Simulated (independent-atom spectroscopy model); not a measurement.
**LaVO₄: microprobe k-ratios**

Material: LaVO₄, density 4.622 g/cm³ (from a DFT-relaxed cell). Simulated microprobe data: single-scattering Monte Carlo (8000 tracks, Dirac elastic cross sections, Joy-Luo stopping), k-ratios against notional pure-element standards, absorption on the way out, no fluorescence or Coster-Kronig feeding. H to Be give no line. Absorption of lines under 1 keV comes from tables that are poor there, so their k-ratios are uncertain by tens of per cent; lines near an edge of the matrix are ill-defined too.

Beam 25 keV at normal incidence, take-off angle 40°.

| line | mass share (%) | k-ratio | k / mass fraction | escaping fraction | mean depth (nm) |
| --- | --- | --- | --- | --- | --- |
| La Lα | 54.7 | 0.508 | 0.93 | 0.89 | 820 |
| V Kα | 20.1 | 0.192 | 0.96 | 0.90 | 820 |
| O Kα | 25.2 | 0.0814 | 0.32 | 0.11 | 970 |

Run: 1.4 s of CPU time on 1 thread of Intel(R) Xeon(R) Processor @ 2.60GHz (shared host), peak memory 0.87 GiB. The time includes the standards where they had not yet been cached.
